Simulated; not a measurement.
SiGe₃ in space group P-4m2 (No. 115; Si on 1a, Ge on 2g, Ge on 1c), DFT-PBEsol with PAW potentials, all energies at zero smearing, with the estimated change up to a 700 eV cutoff added, with one set of potentials and settings (totals compare only within such a set). Cell of 4 atoms (1 Si, 3 Ge): -13381.953 eV.

```json
[
 {"element": "Si", "reference phase": "Fd-3m, 2 atoms in the cell", "E (eV/atom)": "-621.4938"},
 {"element": "Ge", "reference phase": "Fd-3m, 2 atoms in the cell", "E (eV/atom)": "-4253.5039"}
]
```

Formation energy per atom, worked out: (-13381.953 − 1×(-621.4938) − 3×(-4253.5039))/4 = 0.013 eV/atom (1 kJ per mol of atoms), at 0 K, without zero-point energy or fitted corrections.

The start of the workflow was typed in or built on a structure type; neither database checked (COD, Materials Project) lists it. Its standing as an ambient phase is unchecked. Symmetry was held in the PBEsol relaxation; of distortions, only those at the zone centre were tested. The references are the lowest solids computed at this level, not always the standard phases.

Potentials: the earlier of the program's two PAW sets. The files were generated under PBE; for other functionals the program regenerates the frozen cores, and for LDA and PBEsol the local potential too.
